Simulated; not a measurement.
An input (plane waves, PAW) for ThGe2 (MoSi2-type structure) that has something wrong with it:

```yaml
crystal:
  lattice:
    - [-2.0880706119, 2.0880706119, 4.1243432153]
    - [2.0880706119, -2.0880706119, 4.1243432153]
    - [2.0880706119, 2.0880706119, -4.1243432153]
  atoms:
    - { symbol: Th, position: [0.0, 0.0, 0.0] }
    - { symbol: Ge, position: [0.3564581205, 0.3564581205, 0.0] }
    - { symbol: Ge, position: [0.6435418795, 0.6435418795, 0.0] }
basis:
  ecutwfc: 420
  ecutrho_ratio: 4
kpoints:
  mp_grid: { grid: [1, 1, 1] }
hamiltonian:
  xc: pbesol
scf:
  occupations: { method: gaussian, width: 0.05 }
  max_iter: 100
output:
  forces: true
  stress: true
```

Launched as:
```sh
dft run input.yaml --threads 4 --pin off --max-ram 4096MiB --backend cpu --events-out ev --progress --plain --runs-dir out
```

Problem. What is wrong with it?

Solution. One k-point for a small cell. Against the sound input: kpoints.mp_grid.grid: [10, 10, 10] → [1, 1, 1] (the cap on iterations is only a precaution).

What the program printed:

```
SCF iter   1: F=—  HF=-21561.919257 eV  |F-HF|=—  |Δ(HF+E_count)|=         —  Δρ=4.69e-2  dr2=2.42e0  ethr=1.77e-3  ⟨swp⟩=5.0  Hψ=91  notcnv=0
SCF iter   2: F=—  HF=-21561.519195 eV  |F-HF|=—  |Δ(HF+E_count)|=   4.00e-1  Δρ=4.36e-2  dr2=2.70e0  ethr=1.77e-3  ⟨swp⟩=3.0  Hψ=59  notcnv=0  defer=1
SCF iter   3: F=—  HF=-21561.446555 eV  |F-HF|=—  |Δ(HF+E_count)|=   7.26e-2  Δρ=2.86e-2  dr2=7.98e-1  ethr=1.77e-3  ⟨swp⟩=3.0  Hψ=35  notcnv=0
SCF iter   4: F=—  HF=-21561.349073 eV  |F-HF|=—  |Δ(HF+E_count)|=   9.75e-2  Δρ=2.03e-2  dr2=4.28e-1  ethr=1.77e-3  ⟨swp⟩=2.0  Hψ=36  notcnv=0
SCF iter   5: F=—  HF=-21561.304899 eV  |F-HF|=—  |Δ(HF+E_count)|=   4.42e-2  Δρ=1.41e-2  dr2=2.04e-1  ethr=1.07e-3  ⟨swp⟩=2.0  Hψ=32  notcnv=0
SCF iter   6: F=—  HF=-21561.301827 eV  |F-HF|=—  |Δ(HF+E_count)|=   3.07e-3  Δρ=1.21e-2  dr2=1.56e-1  ethr=5.10e-4  ⟨swp⟩=2.0  Hψ=33  notcnv=0
SCF iter   7: F=—  HF=-21561.294318 eV  |F-HF|=—  |Δ(HF+E_count)|=   7.51e-3  Δρ=2.16e-3  dr2=4.76e-3  ethr=3.91e-4  ⟨swp⟩=2.0  Hψ=26  notcnv=0
SCF iter   8: F=—  HF=-21561.294102 eV  |F-HF|=—  |Δ(HF+E_count)|=   2.16e-4  Δρ=9.53e-4  dr2=8.20e-4  ethr=1.19e-5  ⟨swp⟩=1.0  Hψ=24  notcnv=0
SCF iter   9: F=—  HF=-21561.294096 eV  |F-HF|=—  |Δ(HF+E_count)|=   6.28e-6  Δρ=6.01e-4  dr2=3.69e-4  ethr=2.05e-6  ⟨swp⟩=1.0  Hψ=24  notcnv=0
SCF iter  10: F=—  HF=-21561.294077 eV  |F-HF|=—  |Δ(HF+E_count)|=   1.85e-5  Δρ=2.10e-5  dr2=2.76e-7  ethr=9.22e-7  ⟨swp⟩=1.0  Hψ=24  notcnv=0
SCF iter  11: F=—  HF=-21561.294095 eV  |F-HF|=—  |Δ(HF+E_count)|=   1.71e-5  Δρ=2.72e-6  dr2=8.09e-9  ethr=2.50e-10  ⟨swp⟩=5.0  Hψ=97  notcnv=0
SCF iter  12: F=-21561.294095 eV  HF=-21561.294095 eV  |F-HF|=8.60e-9  |Δ(HF+E_count)|=   1.32e-9  Δρ=3.51e-6  dr2=1.49e-8  ethr=2.02e-11  ⟨swp⟩=2.0  Hψ=92  notcnv=0
```

```
SCF 1 converged in 12 iterations: F = -21561.294095 eV  dr2 = 1.49e-8
SCF converged after 12 iterations
Free energy (F): -21561.294095 eV
E sigma→0 (E₀):  -21561.268997 eV
Entropy (-TS):   -0.050195 eV (-16.732 meV/atom)
Fermi energy:    11.858617 eV
--- Forces (eV/Å), atoms counted from 1 ---
  atom   1  Th     0.00000000     0.00000000     0.00000000
  atom   2  Ge     0.00000000     0.00000000    -7.57489317
  atom   3  Ge     0.00000000     0.00000000     7.57489317
--- Stress (GPa, compression-positive) ---
      -15.510679       0.000000       0.000000
        0.000000     -15.510679       0.000000
        0.000000       0.000000       9.743532
  P = ⅓ Tr σ = -7.0926 GPa (-70.926 kbar)
```

The run converged all the same; its pressure of -7 GPa shows the fault against the sound run's. Its energy lies 977 meV/atom from the sound one.  The run before the change (PBEsol, 420 eV, 10×10×10 mesh) gave:

```tsv
run	P (GPa)	gap on the mesh (eV)	cell moment (μB)	largest force component (eV/Å)
sound	0.0	metal	–	0.004
spoiled	-7.1	0.07	–	7.575
```

The start was a prototype's sites filled with these elements, not a measured cell.

Timing: of two timed runs behind this (inputs of 3 atoms), the shorter took 0.46 s of wall time and the longer 12 s, on 4 threads (processor not recorded). For example: PBEsol single point, 12 s. The program was a development build.
